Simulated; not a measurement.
Problem. Name crystals whose computed values (the unnamed program at the PBE level (PAW)) fall in these windows: Θ_D (K) 330 to 450; G_Hill (GPa) 34 to 44.

Solution. 

| crystal | Θ_D (K) | G_Hill (GPa) |
|---|---|---|
| Ti, hcp (Mg type) | 380 | 39.6 |
| BeTe, zinc blende | 331 | 40.5 |
| ZnO, P6_3mc (Pearson symbol hP12) | 398 | 41.2 |
| CdSiP2, chalcopyrite | 379 | 39.4 |
| VBiO4, I4_1/a (Bi on 4a, V on 4b, O on 16f) | 351 | 41.9 |
Others may fit too.

Built on a structure type that need not be the filed one of that space group: ZnO, P6_3mc (Pearson symbol hP12). Not the usual ambient phase: ZnO, P6_3mc (Pearson symbol hP12); VBiO4, I4_1/a (the tetragonal high-temperature scheelite form; the ambient mineral clinobisvanite is monoclinic). Began spin-polarised and lost the moments: VBiO4, I4_1/a (Bi on 4a, V on 4b, O on 16f). All cells were relaxed under the symmetry of their starts (and spin orders); stability against distortions was not tested throughout. Rows with no word on spin ran without spin polarisation. Scalar-relativistic: spin–orbit coupling is off unless named, which matters more the heavier the elements.

Potentials: the later of the program's two PAW sets.
